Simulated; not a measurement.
A starting guess for La₂WN₄:

```xyz
7
Lattice="-2.0890 2.0890 6.6653 2.0890 -2.0890 6.6653 2.0890 2.0890 -6.6653" Properties=species:S:1:pos:R:3 pbc="T T T"
La     0.0000     0.0000     4.8453
La     0.0000     0.0000     8.4853
W      0.0000     0.0000     0.0000
N      0.0000     0.0000     2.3860
N      0.0000     0.0000    10.9446
N      2.0890     0.0000     0.0000
N      0.0000     2.0890     0.0000
```
Starting moments (μB, in the order of the atoms La La W N N N N): 0.0 0.0 2.0 0.0 0.0 0.0 0.0.

Task: What pressure and largest force component does DFT-r²SCAN with PAW potentials find here?

Result: -22.0 GPa and 2.83 eV/Å.

Task: Cell and atoms are relaxed under the start's symmetry. What changes?

Result: The volume shrinks by 13.3 % and the energy changes by -331 meV/atom; space group I4/mmm. Structure at the end of this first relaxation, on an 8×8×8 k-mesh:
```xyz
7
Lattice="-1.9892 1.9892 6.3743 1.9892 -1.9892 6.3743 1.9892 1.9892 -6.3743" Properties=species:S:1:pos:R:3 pbc="T T T"
La     0.0000     0.0000     4.5194
La     0.0000     0.0000     8.2291
W      0.0000     0.0000     0.0000
N      0.0000     0.0000     2.0688
N      0.0000     0.0000    10.6797
N      1.9892     0.0000     0.0000
N      0.0000     1.9892     0.0000
```

The crystal is hypothetical, made by putting La, W and N on the sites of the La₂NiO₄ structure type; neither database checked (COD, Materials Project) lists it. Its standing as an ambient phase is unchecked. The r²SCAN relaxation kept the symmetry of its start; whether a distortion lowers the energy is not shown. The workflow began spin-polarised and lost its moments. Scalar-relativistic: spin–orbit coupling is off unless named, which matters more the heavier the elements.

Potentials: the later of the program's two PAW sets.
